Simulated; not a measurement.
## CaC2, vacancy hop by nudged elastic band

input.yaml:

```yaml
crystal:
  lattice:
    - [4.22033, 5.91999, 0.0]
    - [4.19967, -5.91999, 0.0]
    - [0.34372, 0.46674, -7.85866]
  atoms:
    - { symbol: C, position: [0.3161427, 0.06617324, 0.4051223] }
    - { symbol: Ca, position: [0.52069196, 0.23068691, 0.13914998] }
    - { symbol: Ca, position: [0.48192903, 0.76548646, 0.36014806] }
    - { symbol: Ca, position: [0.98425194, 0.76552497, 0.11103679] }
    - { symbol: Ca, position: [0.02068099, 0.2333742, 0.38952325] }
    - { symbol: C, position: [0.19120793, 0.94074932, 0.34564135] }
    - { symbol: C, position: [0.8075992, 0.05452935, 0.15871766] }
    - { symbol: C, position: [0.74400773, 0.43010164, 0.34209546] }
    - { symbol: C, position: [0.25042054, 0.57589475, 0.1567891] }
    - { symbol: C, position: [0.75173131, 0.56985027, 0.40434176] }
    - { symbol: C, position: [0.24851873, 0.42502952, 0.0996715] }
    - { symbol: C, position: [0.31273864, 0.06312243, 0.90648991] }
    - { symbol: C, position: [0.68468349, 0.94224641, 0.59467114] }
    - { symbol: Ca, position: [0.51628027, 0.2347005, 0.64043438] }
    - { symbol: Ca, position: [0.48820658, 0.76702172, 0.85745843] }
    - { symbol: Ca, position: [0.97997289, 0.76648144, 0.61148641] }
    - { symbol: Ca, position: [0.016994, 0.23535097, 0.89169479] }
    - { symbol: C, position: [0.19369679, 0.94493387, 0.84201024] }
    - { symbol: C, position: [0.8102293, 0.05912746, 0.65965683] }
    - { symbol: C, position: [0.75303989, 0.42737392, 0.84211552] }
    - { symbol: C, position: [0.24776293, 0.57326971, 0.65785016] }
    - { symbol: C, position: [0.75205377, 0.56966896, 0.91028399] }
    - { symbol: C, position: [0.25119873, 0.43155428, 0.59580696] }
kpoints:
  mp_grid: { grid: [2, 2, 2] }
magnetization:
  spin_polarized: false
scf:
  occupations: { method: fermi_dirac, width: 0.05 }
hamiltonian:
  pseudopotentials: { kind: paw }
  xc: pbe
basis:
  ecutwfc: 420
neb:
  images: 3
  relax_end_points: true
  climbing: true
  f_tol: 0.05
  max_iterations: 40
  order_check: false
  final_atoms:
    - { symbol: C, position: [0.3161427, 0.06617324, 0.4051223] }
    - { symbol: Ca, position: [0.52069196, 0.23068691, 0.13914998] }
    - { symbol: Ca, position: [0.48192903, 0.76548646, 0.36014806] }
    - { symbol: Ca, position: [0.98425194, 0.76552497, 0.11103679] }
    - { symbol: Ca, position: [0.02068099, 0.2333742, 0.38952325] }
    - { symbol: C, position: [0.19120793, 0.94074932, 0.34564135] }
    - { symbol: C, position: [0.68814772, -0.06373556, 0.08958301] }
    - { symbol: C, position: [0.74400773, 0.43010164, 0.34209546] }
    - { symbol: C, position: [0.25042054, 0.57589475, 0.1567891] }
    - { symbol: C, position: [0.75173131, 0.56985027, 0.40434176] }
    - { symbol: C, position: [0.24851873, 0.42502952, 0.0996715] }
    - { symbol: C, position: [0.31273864, 0.06312243, 0.90648991] }
    - { symbol: C, position: [0.68468349, 0.94224641, 0.59467114] }
    - { symbol: Ca, position: [0.51628027, 0.2347005, 0.64043438] }
    - { symbol: Ca, position: [0.48820658, 0.76702172, 0.85745843] }
    - { symbol: Ca, position: [0.97997289, 0.76648144, 0.61148641] }
    - { symbol: Ca, position: [0.016994, 0.23535097, 0.89169479] }
    - { symbol: C, position: [0.19369679, 0.94493387, 0.84201024] }
    - { symbol: C, position: [0.8102293, 0.05912746, 0.65965683] }
    - { symbol: C, position: [0.75303989, 0.42737392, 0.84211552] }
    - { symbol: C, position: [0.24776293, 0.57326971, 0.65785016] }
    - { symbol: C, position: [0.75205377, 0.56966896, 0.91028399] }
    - { symbol: C, position: [0.25119873, 0.43155428, 0.59580696] }
```

The command:

```bash
dft run input.yaml --threads 4 --pin off --max-ram 8192MiB --backend cpu --events-out ev --progress --plain --runs-dir out
```

Origin of the cell: a database entry, scaled a little.

The cell is 1×1×2 cells of CaC2 with one C taken out; atom 7 (C) hops into the empty site, 1.16 Å away before the end points are relaxed. All atoms were shaken by about 0.02 Å first.

Output (shortened):

```
SCF iter   1: F=—  HF=-18288.717813 eV  Δρ=8.52e-3  dr2=5.94e-1  defer=104
SCF iter   2: F=—  HF=-18288.661301 eV  Δρ=3.38e-3  dr2=1.52e-1  defer=119
SCF iter   3: F=—  HF=-18288.648873 eV  Δρ=1.64e-3  dr2=5.54e-2  defer=126
[… 6 lines left out …]
SCF iter  10: F=—  HF=-18288.635126 eV  Δρ=1.40e-5  dr2=1.22e-6  defer=126
SCF iter  11: F=—  HF=-18288.635126 eV  Δρ=8.78e-6  dr2=3.57e-7  defer=126
SCF iter  12: F=-18288.635126 eV  HF=-18288.635126 eV  Δρ=3.68e-6  dr2=6.61e-8
Error: Image 4 of the NEB, an end point, was to be relaxed (`neb.relax_end_points`), and it is not shown to lie in another minimum than the other end point. Relax both end points, each by its […]
  atom  18  C      0.000666    -0.000033     0.000289
  atom  19  C      0.003991     0.000392    -0.000462
  atom  20  C     -0.001009    -0.001870    -0.000457
  atom  21  C      0.000977     0.001650    -0.001438
  atom  22  C      0.000000     0.000616    -0.001109
  atom  23  C     -0.000848    -0.001777     0.001041
  max |Σ_I F_I| component: 7.03e-5 eV/Å
Error: Image 4 of the NEB, an end point, was to be relaxed (`neb.relax_end_points`), and it is not shown to lie in another minimum than the other end point. Relax both end points, each by its […]
```

The program failed during the run.

Caveats: the k mesh is coarse if the cell is a metal; a small cell with a neutral vacancy and no spin, whose shape can make like sites unlike; the cell is held at a rescaled volume, and strain moves barriers; the hop was drawn among near neighbours and need not be the easiest path; few images and a loose tolerance, and neither the top nor the ends were tested for their order.

It ran for 120 s on 4 threads of Arm Neoverse V1, with other jobs on the host, peak memory 1.3 GiB, from the program's own first density.
